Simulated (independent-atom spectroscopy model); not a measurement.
Calculated thin-foil intensities (RBEB ionisation, xraylib yields and rates) for an ideal detector. Only a fixed set of main lines is modelled (Kα, Kβ; from Sc Lℓ, Lη, Lα, Lβ1-4,6,15, Lγ1-3; from Gd Mα and Mβ, which are rough), and Siegbahn partners within 80 eV are merged at their weighted mean. Lines under 0.5 % are left out. Conditions: 200 keV beam, spectrum up to 40 keV.

Q: Every element of the compound shows at least one peak. Which elements are present, and in what ratio?

```
energy (keV)  relative intensity
       0.678                 2.4
       0.693                0.64
       0.776                27.5
       0.791                 7.9
       0.866                 1.5
       1.037                 4.9
       1.068                 1.9
       1.188               100.0
       1.219                42.3
       1.291                 5.5
       1.348                63.6
       1.388                22.6
       3.286                 8.4
       3.487                 3.3
       3.559                0.86
       3.714                0.93
       5.943                 2.4
       6.716                55.8
       6.790                0.64
       6.925                33.1
       7.471                 4.7
       7.526                24.7
       7.635                0.56
       7.649                 4.5
       7.653                 6.5
       7.910                 9.5
       8.757                 4.3
       9.072                 2.7
       9.876                84.0
      10.980                12.0
      24.002                0.88
      24.210                 1.6
```

In this model the signal per atom, relative to the largest, is 0.910 for the peak at 6.925, 0.917 for the peak at 1.188, 1.00 for the peak at 1.348, 0.928 for the peak at 3.286.

A: Ho₇InCo₄Ge₁₂. Assignments: 0.678 Co Lℓ, 0.693 Co Lη, 0.776 Co Lα1,2, 0.791 Co Lβ1, 0.866 Co Lβ3,4, 1.037 Ge Lℓ, 1.068 Ge Lη, 1.188 Ge Lα1,2, 1.219 Ge Lβ1, 1.291 Ge Lβ3,4, 1.348 Ho Mα1,2, 1.388 Ho Mβ, 3.286 In Lα1,2, 3.487 In Lβ1, 3.559 In Lβ3,4, 3.714 In Lβ2,15, 5.943 Ho Lℓ, 6.716 Ho Lα1,2, 6.790 Ho Lη, 6.925 Co Kα1,2, 7.471 Ho Lβ4, 7.526 Ho Lβ1, 7.635 Ho Lβ6, 7.649 Co Kβ1,3, 7.653 Ho Lβ3, 7.910 Ho Lβ2,15, 8.757 Ho Lγ1, 9.072 Ho Lγ2,3, 9.876 Ge Kα1,2, 10.980 Ge Kβ1,3, 24.002 In Kα2, 24.210 In Kα1. Intensity over signal per atom gives Co 33.1/0.910 ≈ 36, Ge 100.0/0.917 ≈ 110, Ho 63.6/1.00 ≈ 64, In 8.4/0.928 ≈ 9.1, in the ratio 4 : 12 : 7 : 1.
